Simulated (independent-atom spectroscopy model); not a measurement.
Calculated: angle-resolved photoelectron peak ratio of a uniform film on a substrate, with effective attenuation lengths from TPP-2M inelastic mean free paths (nominal band gaps) corrected for elastic scattering by the single-scattering albedo, Dirac-Hartree-Slater cross sections, magic-angle geometry in the dipole approximation. Angles are from the surface normal. Film Au (17.91 g/cm³) on InP (4.81 g/cm³), photon energy 1486.7 eV, peaks Au 4d5/2 (film) and In 3d5/2 (substrate).

Attenuation lengths: 1.09 nm for the film peak in the film, 1.01 nm for the substrate peak in the film and 1.98 nm in the substrate.

Q: The model is R = R∞·[1 − exp(−d/(L_f cos θ))]/exp(−d/(L_s cos θ)), with L_f and L_s the lengths of the film and substrate peaks in the film, and R∞ = 1.362 the ratio of the two bulk signals. How thick is the film?

| emission angle (°) | film/substrate ratio |
| --- | --- |
| 0 | 70.4 |
| 10 | 75.0 |
| 20 | 91.4 |
| 30 | 132 |
| 40 | 241 |

A: d = 4.0 nm. At normal emission 1 − exp(−d/L_f) = 0.975 and exp(−d/L_s) = 0.0189, which gives R ≈ 70.4.
